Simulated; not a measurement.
A run. Input:

Input:
```yaml
crystal:
  lattice:
    - [-1.614648635, 1.614648635, 3.9339862427]
    - [1.614648635, -1.614648635, 3.9339862427]
    - [1.614648635, 1.614648635, -3.9339862427]
  atoms:
    - { symbol: Si, position: [0.3345681773, 0.3345681773, 0.0] }
    - { symbol: Si, position: [0.6654318227, 0.6654318227, 0.0] }
    - { symbol: W, position: [0.0, 0.0, 0.0] }
kpoints:
  mp_grid: { grid: [18, 18, 18] }
  band_path:
    path:
      - [[0.0, 0.0, 0.0], [0.0, 0.0, 0.5], [0.25, 0.25, 0.25], [0.0, 0.5, 0.0], [0.0, 0.0, 0.0], [0.5, 0.5, -0.5], [0.2921143784, 0.7078856216, -0.2921143784]]  # Γ-X-P-N-Γ-M-S
      - [[-0.2921143784, 0.2921143784, 0.2921143784], [0.0, 0.0, 0.0]]  # S_0-Γ
      - [[0.0, 0.0, 0.5], [-0.0842287567, 0.0842287567, 0.5]]  # X-R
      - [[0.5, 0.5, -0.0842287567], [0.5, 0.5, -0.5]]  # G-M
    npoints: 12
basis: { xc_grid: 2 }
hamiltonian:
  xc: pbe
  pseudopotentials: { paw: { folder: ./paw }, kind: paw }
scf:
  n_extra_bands: 8
  convergence: { dr2_threshold: 0.0000000001 }
  occupations: { method: gaussian, width: 0.05 }
checkpoint: { write: metal.run }
output:
  forces: true
  stress: true
  eigenvalues: true
  cutoff_correction: 700 eV
  dos:
    e_range: [-15.0, 12.0]
    de: 0.05
    nscf_kmesh: { grid: [27, 27, 27] }
    projected: { site_lists: { cell: [Si, W] } }
```

Output (shortened):

```
Pseudopotential: Si, paw, valence charge 4
Pseudopotential: W, paw, valence charge 14
Functional definition: PBE
Crystal: 3 atoms, lattice volume = 41.025 Å³
Basis set: ecut = 420 eV, 793 PW (Γ), exchange–correlation on 64×64×64 points (8 copies of the dense FFT grid, shifted against one another)
Bands: 19, of which v1, the nominal top of the filled ones, is band 11 counted from 1 (10 counted from 0)
Symmetry: 16 space group operations
Space group: I4/mmm (ITA 139), of the structure as read, at distance tolerance 3.4e-5 Å
k-points: 480 of 5832
SCF iter   1: F=—  HF=-11658.880019 eV  |F-HF|=—  |Δ(HF+E_count)|=         —  Δρ=5.03e-2  dr2=1.11e0  ethr=3.10e-3  ⟨swp⟩=5.9  Hψ=53071  notcnv=0  defer=65
preconditioner: auto → Kerker (q_TF=auto, 2.459 Å⁻¹)
SCF iter   2: F=—  HF=-11658.624868 eV  |F-HF|=—  |Δ(HF+E_count)|=   2.55e-1  Δρ=2.63e-2  dr2=2.21e-1  ethr=3.10e-3  ⟨swp⟩=2.0  Hψ=15891  notcnv=0  defer=944
SCF iter   3: F=—  HF=-11658.561929 eV  |F-HF|=—  |Δ(HF+E_count)|=   6.29e-2  Δρ=7.36e-3  dr2=1.75e-2  ethr=1.01e-3  ⟨swp⟩=2.8  Hψ=15210  notcnv=0  defer=1008
SCF iter   4: F=—  HF=-11658.557025 eV  |F-HF|=—  |Δ(HF+E_count)|=   4.90e-3  Δρ=5.62e-4  dr2=7.69e-5  ethr=7.95e-5  ⟨swp⟩=2.3  Hψ=14057  notcnv=0  defer=1008
SCF iter   5: F=—  HF=-11658.557027 eV  |F-HF|=—  |Δ(HF+E_count)|=   1.32e-6  Δρ=8.49e-5  dr2=2.60e-6  ethr=3.50e-7  ⟨swp⟩=2.3  Hψ=12775  notcnv=0  defer=1008
SCF iter   6: F=—  HF=-11658.557026 eV  |F-HF|=—  |Δ(HF+E_count)|=   3.08e-7  Δρ=1.75e-5  dr2=1.14e-7  ethr=1.18e-8  ⟨swp⟩=2.8  Hψ=14102  notcnv=0  defer=1008
SCF iter   7: F=—  HF=-11658.557026 eV  |F-HF|=—  |Δ(HF+E_count)|=   1.09e-8  Δρ=2.54e-6  dr2=3.35e-9  ethr=5.18e-10  ⟨swp⟩=2.5  Hψ=11554  notcnv=0  defer=1008
SCF iter   8: F=-11658.557026 eV  HF=-11658.557026 eV  |F-HF|=2.00e-11  |Δ(HF+E_count)|=  3.51e-10  Δρ=3.36e-7  dr2=4.20e-11  ethr=1.00e-12  ⟨swp⟩=8.0  Hψ=43229  notcnv=0
SCF 1 converged in 8 iterations: F = -11658.557026 eV  dr2 = 4.20e-11
NSCF: frozen V_eff on 112 k-points
NSCF: frozen V_eff on 1470 k-points
SCF converged after 8 iterations
Free energy (F): -11658.557026 eV
Harris-Foulkes:  -11658.557026 eV  (|F-HF|=2.00e-11)
Internal energy: -11658.556846 eV  (E = F + TS)
E sigma→0 (E₀):  -11658.556936 eV
Entropy (-TS):   -0.000181 eV (-0.060 meV/atom)
Estimated correction to a cutoff of 700 eV: -0.002732 eV
Fermi energy:    16.400880 eV
--- Per-component energies (eV) ---
  E_band       = -87.562656
  E_kinetic    = 511.387537
  E_local      = -893.350661  (includes V_loc(G=0)·N_el)
  E_nonlocal   = 18.070408
  E_hartree    = 386.806564
  E_xc         = -384.421221
  E_vxc        = -332.158730  (∫ρ·V_xc dr)
  E_paw        = -9600.694254  (= ΣΔE_a)
  E_vpaw       = -165.124568  (= ΣTr[D̂ρ^β])
  E_aug_tail   = 0.000211  (compensation charges beyond the density's cutoff)
  E_ewald      = -1696.355430
  E_smearing   = -0.000181  (= −TS)
  E_closure    = 0.000000  (closes the sum)
  Σ components = -11658.557026   (vs F -11658.557026, Δ=0.00e0)
  [band-id]    e_kinetic+e_local+e_nonlocal+2·e_hartree+e_vxc+e_vpaw+e_augmentation_tail = -87.562676   (vs E_band -87.562656, Δ=-2.04e-5)
--- Forces (eV/Å), atoms counted from 1 ---
  atom   1  Si     0.00000000     0.00000000    -0.00085121
  atom   2  Si     0.00000000     0.00000000     0.00085121
  atom   3  W      0.00000000     0.00000000     0.00000000
  max |Σ_I F_I| component: 1.39e-17 eV/Å
--- Stress (GPa, compression-positive) ---
        0.002935       0.000000       0.000000
        0.000000       0.002935       0.000000
        0.000000       0.000000      -0.005201
  P = ⅓ Tr σ = 0.0002 GPa (0.002 kbar)
--- Band table (eV; the first three rows and the last of 480) ---
  k-point 0: bands = ["-57.4442", "-21.7041", "-21.6862", "-21.6862", "2.4310", "9.6298", "12.6336", "13.1387", "13.5822", "13.5822", "16.9944", "19.0447", "19.3746", "19.4280", "19.4280", "20.9374", "21.9895", "21.9895", "24.8662"]
  k-point 1: bands = ["-57.4438", "-21.7029", "-21.6923", "-21.6915", "2.5300", "9.7201", "12.2945", "13.1590", "13.3262", "13.9388", "16.4884", "18.8957", "19.5021", "19.5217", "19.6705", "20.9359", "22.0839", "22.2856", "25.3967"]
  k-point 2: bands = ["-57.4426", "-21.7095", "-21.7069", "-21.6995", "2.8226", "9.9759", "11.7827", "12.7134", "13.2240", "14.4381", "15.3936", "18.6924", "19.6965", "19.7249", "20.2523", "20.8223", "22.5199", "22.9336", "26.0257"]
  k-point 479: bands = ["-57.4441", "-21.7200", "-21.6874", "-21.6874", "4.6671", "5.4568", "12.6316", "13.8494", "15.5451", "15.5451", "15.8984", "15.8984", "17.1663", "20.8279", "21.1079", "22.5257", "24.2131", "25.0189", "25.0189"]
```

Cost: around 2.1 core-minutes (rough) on shared cores.

The cell was relaxed with PBE under the symmetry of its start. No spin polarisation was allowed. Scalar-relativistic: spin–orbit coupling is off unless named, which matters more the heavier the elements.

Potentials: the earlier of the program's two PAW sets.

The program is a plane-wave DFT code.
